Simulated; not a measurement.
**Question.** Free-standing sheets of PtTe2, puckered pentagonal (PdSe2)-type layer and SrO, P-3m1 layer are relaxed with the unnamed program at the PBE level (PAW). Aligned at the vacuum level, what band offsets and what type of junction result?

**Answer.** PtTe2: VBM -5.21, CBM -3.81 eV; SrO: VBM -3.30, CBM -1.31 eV. Valence offset 1.91 eV (SrO higher), conduction offset 2.50 eV (PtTe2 lower): type III (broken gap).

Natural alignment of Kohn–Sham levels: no interface dipole, strain or quasiparticle shift.

All cells were relaxed under the symmetry of their starts (and spin orders); stability against distortions was not tested throughout. Rows with no word on spin ran without spin polarisation. Spin–orbit coupling is left out wherever it is not named. Constructed layers (a layer type filled with these elements): PtTe2, puckered pentagonal (PdSe2)-type layer; SrO, P-3m1 layer.

Potentials: the later of the program's two PAW sets.
